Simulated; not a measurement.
BAs in space group P-6m2 (No. 187; B on 1a, As on 1f), a = b = 3.1543 Å, c = 2.8787 Å, α = β = 90.00°, γ = 120.00°.

Relaxed with PBEsol.

Q: Decompose the optical modes at the zone centre into irreducible representations, and say which are infrared and Raman allowed.

A: Point group -6m2: Γ_opt = A2'' + E'. Infrared: A2'', E'. Raman: E'.

Q: Assign frequencies (DFPT, DFT-PBEsol with PAW potentials).

A: A2'' 282i, E' 317 cm⁻¹.

The cell is a constructed one: a structure type filled with these elements; neither database checked (COD, Materials Project) lists it. It is not the phase usual at ambient conditions (space group No. 216). The PBEsol relaxation kept the symmetry of its start. At this level the phase is dynamically unstable (imaginary phonons). As this level gives no gap, phonon frequencies hold no LO–TO term and depend on the k-mesh and smearing (Fermi–Dirac, 0.1 eV here).

Potentials: the earlier of the program's two PAW sets. The files were generated under PBE; for other functionals the program regenerates the frozen cores, and for LDA and PBEsol the local potential too.
